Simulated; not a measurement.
AlN (rock salt, Fm-3m), the unnamed program at the PBEsol level (PAW): ε∞ = 5.17, cell volume 16.54 Å³. Infrared-active transverse modes:

```csv
ω_TO (cm⁻¹),oscillator strength S_xx (e²/amu)
463.5,0.9559
```

Compute the static dielectric constant.

Each mode adds (4.921e7/V) S/ω²: 13.24. So ε0 = 18.4.

What LO frequency does the Lyddane–Sachs–Teller relation give?

ω_LO = ω_TO √(ε0/ε∞) = 875 cm⁻¹.

This is a known high-pressure phase of the composition, computed here at zero pressure and temperature. Symmetry was held in the PBEsol relaxation; phonons on a q-mesh show no instability. The volume moved by -16 % from the start of the relaxation.

Potentials: the earlier of the program's two PAW sets. The files were generated under PBE; for other functionals the program regenerates the frozen cores, and for LDA and PBEsol the local potential too.
